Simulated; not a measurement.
Given:

AlIr:
```cif
data_AlIr
_chemical_formula_sum 'Ir1 Al1'
_space_group_name_H-M_alt 'P 1'
_space_group_IT_number 1
_cell_length_a 3.53490
_cell_length_b 3.53490
_cell_length_c 3.53490
_cell_angle_alpha 60.000
_cell_angle_beta 60.000
_cell_angle_gamma 60.000
loop_
_space_group_symop_operation_xyz
  'x, y, z'
loop_
_atom_site_label
_atom_site_type_symbol
_atom_site_fract_x
_atom_site_fract_y
_atom_site_fract_z
_atom_site_occupancy
Ir1 Ir 0.00000 0.00000 0.00000 1
Al1 Al 0.50000 0.50000 0.50000 1
```

This is the PBEsol-relaxed structure.

Task: All from DFT-PBEsol with PAW potentials, unless another level is named. Give the bulk modulus (Birch–Murnaghan fit).

Result: 168 GPa.

Task: Give the highest zone-centre frequency.

Result: 8.33 THz.

Space group Fm-3m (rock salt). The start of the workflow was typed in or built on a structure type; neither database checked (COD, Materials Project) lists it. Whether it is the stable phase at ambient conditions was not checked. Symmetry was held in the PBEsol relaxation. At this level the phase is mechanically unstable. The run is not spin-polarised. As this level gives no gap, phonon frequencies hold no LO–TO term and depend on the k-mesh and smearing (Fermi–Dirac, 0.1 eV here). Spin–orbit coupling is left out wherever it is not named.

Potentials: the earlier of the program's two PAW sets. The files were generated under PBE; for other functionals the program regenerates the frozen cores, and for LDA and PBEsol the local potential too.
